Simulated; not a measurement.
HgI:
```yaml
crystal:
  lattice:
    - [-2.62664, 2.62664, 5.90006]
    - [2.62664, -2.62664, 5.90006]
    - [2.62664, 2.62664, -5.90006]
  atoms:
    - { symbol: Hg, position: [0.11220, 0.11220, 0.00000] }
    - { symbol: Hg, position: [0.88780, 0.88780, 0.00000] }
    - { symbol: I, position: [0.34517, 0.34517, 0.00000] }
    - { symbol: I, position: [0.65483, 0.65483, 0.00000] }
```

Relaxed with PBE. Special points in fractions of this cell's reciprocal vectors: Γ (0.000, 0.000, 0.000); X (0.000, 0.000, 0.500); P (0.250, 0.250, 0.250); N (0.000, 0.500, 0.000); M (0.500, 0.500, -0.500); S (0.300, 0.700, -0.300); S0 (-0.300, 0.300, 0.300); R (-0.099, 0.099, 0.500); G (0.500, 0.500, -0.099).

Q: List the band energies nearest the valence-band maximum at these points for the unnamed program at the PBE level (PAW).

A: In eV from the valence-band maximum; about four levels below and three above (degenerate sets whole), none deeper than 8.9 eV; points with the same levels are listed once.

```tsv
k	below	above
Γ	-1.02 -1.02 -0.52 -0.52	3.21 4.77 4.77
X	-1.55 -1.39 -0.85 -0.33	3.02 4.25 5.56
P	-1.88 -1.88 -0.55 -0.55 -0.27	1.85 4.73 4.73
N	-0.60 -0.47 -0.43 -0.14	2.28 3.45 4.37
M	-1.48 -1.48 -0.72 -0.15 -0.15	2.65 5.11 5.75
S	-0.93 -0.42 -0.29 -0.03	3.19 3.72 4.58
R	-1.37 -1.22 -0.59 -0.31	3.02 3.88 5.56
```

Space group I4/mmm. The workflow started from an entry of the Crystallography Open Database (COD). Its standing as an ambient phase is unchecked. The PBE relaxation kept the symmetry of its start; whether a distortion lowers the energy is not shown. The volume lies over 15 % above that of the usual cell of this phase: another minimum, or an error of the functional. A crystal of weakly bound molecules computed without a dispersion correction: the cell and the soft elastic constants depend strongly on that. Spin–orbit coupling is left out wherever it is not named.

Potentials: the later of the program's two PAW sets.
